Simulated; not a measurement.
ThCo₅ (P6/mmm); volume scaled by 0.9405.

```yaml
crystal:
  lattice:
    - [4.89782, 0.00000, 0.00000]
    - [-2.44891, 4.24164, 0.00000]
    - [0.00000, 0.00000, 3.92051]
  atoms:
    - { symbol: Th, position: [0.00000, 0.00000, 0.00000] }
    - { symbol: Co, position: [0.50000, 0.00000, 0.50000] }
    - { symbol: Co, position: [0.50000, 0.50000, 0.50000] }
    - { symbol: Co, position: [0.00000, 0.50000, 0.50000] }
    - { symbol: Co, position: [0.33333, 0.66667, 0.00000] }
    - { symbol: Co, position: [0.66667, 0.33333, 0.00000] }
```

The reference geometry is a structure as deposited in COD; nothing is relaxed.

Functional, mesh and filling: PBEsol, 7×7×8 k mesh, Fermi–Dirac smearing of 0.08 eV. PAW means the program on its default frozen-core files. Site moments are integrated in spheres about the atoms. Start moments (μB): Co2 2, Co3 2, Co4 2, Co5 2, Co6 2.

The self-consistent cycle went as follows.

```
iteration  Harris–Foulkes energy less the last (meV)  density residual (eV)  M (μB)  ∫|m| (μB)
        1                                   -667.836                9.0e+00  7.0630     7.8313
        2                                   -408.161                1.3e+01  6.5838     7.3965
        3                                   -276.413                7.2e+00  6.3751     7.3479
        4                                    -61.856                6.1e-01  6.3594     7.3827
        5                                    -42.399                1.4e+00  6.2889     7.3805
        6                                     12.503                7.2e-02  6.1955     7.3424
        7                                     19.039                4.8e-02  6.1700     7.3583
        8                                      8.706                3.4e-02  6.1316     7.3418
        9                                      2.268                8.3e-02  6.1058     7.3236
       10                                     -5.505                2.8e-01  6.0622     7.3046
       11                                      3.797                2.3e-03  6.0806     7.3118
       12                                      1.930                8.6e-04  6.0481     7.2917
       13                                     -0.005                2.7e-04  5.9589     7.2267
       14                                     -0.033                5.8e-04  5.9469     7.2102
       15                                      0.016                2.4e-04  5.9473     7.2045
       16                                     -0.004                2.2e-05  5.9486     7.2044
       17                                     -0.001                1.2e-05  5.9485     7.2022
       18                                      0.000                8.5e-06  5.9479     7.2000
       19                                      0.000                1.2e-06  5.9477     7.1996
       20                                      0.000                2.8e-06  5.9477     7.1995
       21                                      0.000                5.4e-08  5.9477     7.1995
```

Site moments (μB): Th1 -0.16, Co2 1.34, Co3 1.34, Co4 1.34, Co5 1.26, Co6 1.26. Cell moment 5.95 μB.

The PAW files were made with PBE; the program remakes their cores once for the run's functional and then keeps them frozen. The runs typed with the search for lower states off end where their start leads. Spin–orbit coupling is left out although heavy atoms are present. None of this fixes the real material's magnetic order: only patterns that fit the cell were computed, at zero temperature, with a functional that can overstate moments.

The run behind this (6 atoms in its input) needed 11 s of wall time on 4 threads of Intel Xeon Platinum 8488C (Sapphire Rapids), with a peak memory of 0.72 GiB. Launch command: `dft run input.yaml --threads 4 --pin off --max-ram 10240MiB --backend cpu --events-out ev --progress --plain --runs-dir out`. The host was shared, so the time is rough. The program was a development build.
